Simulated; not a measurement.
Values for one crystal, relaxed and computed with PBEsol (plane waves, PAW); other levels are named.

* **Volume per atom**: 12.59 Å³
* **Electronic character**: metallic (no gap)
* **Highest zone-centre frequency**: 534 cm⁻¹
* **Bulk modulus (Birch–Murnaghan fit)**: 2130 kbar
* **Zone-centre stability**: no imaginary mode at Γ
* **Pressure derivative B′**: 4.3
* **Density of states at the Fermi level**: 0.04 states/eV per atom (mean over ±0.08 eV)

Problem. Which of these materials gives this?
A) SnO, zinc blende
B) ZrO, P-62m (Zr on 1a, Zr on 2d, O on 3f)
C) TaN, P-62m (Ta on 1a, Ta on 2d, N on 3f)
D) Hf6O, P-31m (Hf on 6k, O on 1a)

Solution. B, ZrO, P-62m (Zr on 1a, Zr on 2d, O on 3f)

The start of the workflow was typed in or built on a structure type; neither database checked (COD, Materials Project) lists it. COD files the formula under space group No. 225. Its standing as an ambient phase is unchecked. The PBEsol relaxation kept the symmetry of its start. The run is not spin-polarised. A small band overlap can be real or an error of a semilocal functional. As this level gives no gap, phonon frequencies hold no LO–TO term and depend on the k-mesh and smearing (Fermi–Dirac, 0.1 eV here). Spin–orbit coupling is left out wherever it is not named.

Potentials: the earlier of the program's two PAW sets. The files were generated under PBE; for other functionals the program regenerates the frozen cores, and for LDA and PBEsol the local potential too.
